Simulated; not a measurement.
RuS$_{2}$ in space group Pa-3 (No. 205; Ru on 4a, S on 8c) at seven volumes, HSE06 (plane waves, PAW), atoms relaxed at each in a fixed cubic cell. One row is withheld.

| V (Å³/atom) | P (GPa) | gap on the k-mesh (eV) |
|---|---|---|
| 13.311 | ? | ? |
| 13.750 | 13.68 | 1.81 |
| 14.189 | 6.23 | 1.90 |
| 14.627 | 0.00 | 1.98 |
| 15.066 | -5.18 | 2.05 |
| 15.505 | -9.49 | 2.12 |
| 15.944 | -13.04 | 2.20 |

### Question
Fit the shown pressures and predict the withheld one.

### Answer
Third-order Birch–Murnaghan: P = (3/2)B₀(x^(7/2) − x^(5/2))[1 + (3/4)(B′ − 4)(x − 1)] with x = (V₀/V)^(2/3). Least squares on the six rows gives V₀ = 14.627 Å³/atom, B₀ = 188.8 GPa, B′ = 5.13. At V = 13.311, x = 1.0649 and P = 22.68 GPa. The run itself gave 22.60 GPa.

### Question
Do the same for the gap.

### Answer
A parabola in y = ln(V/V₀) gives E_g = 1.98 + (2.6)y + (-1)y² eV; at y = -0.0943 that is 1.73 eV. The run gave 1.72 eV.

The cell was relaxed with HSE06 under the symmetry of its start. The run is not spin-polarised. Scalar-relativistic: spin–orbit coupling is off unless named, which matters more the heavier the elements.

Potentials: the later of the program's two PAW sets.
